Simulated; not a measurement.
According to PBE (plane waves, PAW), CoMo in the rock salt structure (Fm-3m) relaxes to a = 4.858 Å. Co has 6 nearest neighbours from 2.43 Å (octahedral). Its formation energy from the elements is 0.78 eV/atom, with no fitted shifts.

Electronic character: metallic (no gap). Gap from PBE with spin–orbit coupling: none (metallic). The magnetic state found is non-magnetic (starting moments vanished).

The bulk modulus is 210 GPa.

The start of the workflow was typed in or built on a structure type; neither database checked (COD, Materials Project) lists it. Its standing as an ambient phase is unchecked. The cell was relaxed with PBE under the symmetry of its start; whether a distortion lowers the energy is not shown. The workflow began spin-polarised and lost its moments. Its formation energy is positive at this level, so the cell may be metastable or incomplete. The references are the lowest solids computed at this level, not always the standard phases. Spin–orbit coupling is left out wherever it is not named.

Potentials: the later of the program's two PAW sets.
